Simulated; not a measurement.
**Several inputs for Ba3In2MoO9**

Cell: a Materials Project structure (computed, not necessarily an observed phase), taken as it stands.

```yaml
crystal:
  lattice:
    - [5.95777, 0.00000, 0.00000]
    - [-2.97889, 5.15958, 0.00000]
    - [0.00000, 0.00000, 7.31994]
  atoms:
    - { symbol: Ba, position: [0.00000, 0.00000, 0.50000] }
    - { symbol: Ba, position: [0.66667, 0.33333, 0.81670] }
    - { symbol: Ba, position: [0.33333, 0.66667, 0.18330] }
    - { symbol: In, position: [0.66667, 0.33333, 0.33444] }
    - { symbol: In, position: [0.33333, 0.66667, 0.66556] }
    - { symbol: Mo, position: [0.00000, 0.00000, 0.00000] }
    - { symbol: O, position: [0.68851, 0.84425, 0.84720] }
    - { symbol: O, position: [0.31150, 0.15575, 0.15280] }
    - { symbol: O, position: [0.00000, 0.50000, 0.50000] }
    - { symbol: O, position: [0.50000, 0.00000, 0.50000] }
    - { symbol: O, position: [0.15575, 0.31150, 0.84720] }
    - { symbol: O, position: [0.84425, 0.68851, 0.15280] }
    - { symbol: O, position: [0.50000, 0.50000, 0.50000] }
    - { symbol: O, position: [0.15575, 0.84425, 0.84720] }
    - { symbol: O, position: [0.84425, 0.15575, 0.15280] }
```

Sites (sets of like atoms) are named by element and the number of their first atom in this list.

Reference run. The numbers come from a DFT calculation (PBE, plane waves and PAW, scalar-relativistic, 420 eV cutoff, Γ-centred 4×4×3 k-points, Fermi–Dirac smearing 0.02 eV).

It gives V_zz (10²¹ V/m²) O9 8.29 (η 0.00), Ba1 5.72 (η 0.00), In 1.88 (η 0.00), among others. Each of these runs changes the input as listed (caps on SCF iterations aside):

A. hamiltonian.dispersion: not typed → d4; hamiltonian.xc: pbe → r2scan; scf.eigensolver.kind: not typed → davidson; basis.precision: not typed → f64
B. scf.occupations.method: fermi_dirac → cold; scf.occupations.width: 0.02 → 0.01

Task: How does each run end, and how far do the gradients move?

Result: 

```
run  O9 V_zz (η)  Ba1 V_zz (η)  In V_zz (η)  largest change of a gradient tensor, all atoms                                                note
  A  8.05 (0.01)   5.75 (0.00)  1.95 (0.00)                                            0.29  converged; another functional; cutoff taken 500 eV
  B  8.29 (0.00)   5.72 (0.00)  1.88 (0.00)                                            0.00                                           converged
```

Run A moves them most, on O9 (V_zz from 8.29 to 8.05); against its own size the tensor moves most on In among sites above 0.3 (by 0.07, V_zz from 1.88 to 1.95).


On the reference run: The largest force is 0.5 eV/Å, so the atoms aren't at the calculated equilibrium and relaxing them would move these values. Without spin–orbit coupling (the program notes it for Ba, In and Mo) the gradients can shift by some per cent, and by up to a factor of two, as the program warns.

Cost: 3 timed runs behind this (inputs of 15 atoms) took 21 to 54 s of wall time each, on one thread of Arm Neoverse V1. Launch command: `dft run input.yaml --threads 1 --pin off --max-ram 2560MiB --backend cpu --events-out ev --progress --plain --runs-dir out`. The hosts were shared, so the times are rough. The program was a development build.
